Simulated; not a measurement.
**Computed scan of one atom of the cell: Sn (beta-Sn type, space group I4_1/amd)**

Starting cell, Sn (beta-Sn type, space group I4_1/amd):

```
Sn
1.0
   -2.91651     2.91651     1.57919
    2.91651    -2.91651     1.57919
    2.91651     2.91651    -1.57919
Sn
2
Direct
  0.75000   0.25000   0.50000
  0.00000   0.00000   0.00000
```

In each cell atom 2 (Sn, nearest neighbour Sn at 3.022 Å; its periodic images, 3.16 Å or more away, move with it) moves by s·(0.000, 0.000, 1.000) (along Cartesian z), the rest being held.

Computed with PBEsol (plane waves to 420 eV, PAW, scalar-relativistic). k mesh 13×13×13 (Γ-centred), Fermi-Dirac smearing 0.05 eV. Energies are smeared free energies. With partly filled bands, energies and forces of such displacements shift with the k mesh and the smearing. F∥ is the force on the atom along that direction. Sn was relaxed with its symmetry unable to fall. The zero of ΔE is the undisplaced structure.

| s (Å) | ΔE (meV/cell) | F∥ (eV/Å) |
|---|---|---|
| -0.910 | 50.3 | -0.045 |
| -0.728 | 52.4 | 0.023 |
| -0.546 | 42.3 | 0.084 |
| -0.364 | 23.8 | 0.112 |
| -0.182 | 6.5 | 0.070 |
| 0.000 | 0.0 | 0.000 |
| 0.182 | 6.5 | -0.070 |
| 0.364 | 23.8 | -0.112 |
| 0.546 | 42.3 | -0.084 |
| 0.728 | 52.4 | -0.023 |
| 0.910 | 50.3 | 0.045 |

What the scan shows:

* **Energy at s = 0.910 Å**: 50.3 meV/cell
* **Force along the line at s = -0.910 Å**: -0.045 eV/Å
* **Symmetry of the curve**: even: the same for both signs
* **Force constant k = d²E/ds² at s = 0 (finite differences)**: 0.41 eV/Å²
* **Harmonic estimate at the end of the scan**: ½ks² = 170.4 meV/cell against the computed 50.3 meV/cell, so the well is softer than harmonic there
* **Zone-centre optical wavenumber from k**: 43 cm⁻¹

(For displaced atoms, the force is minus the slope of the energy, and its curvature is a force constant, which sets phonon frequencies.)
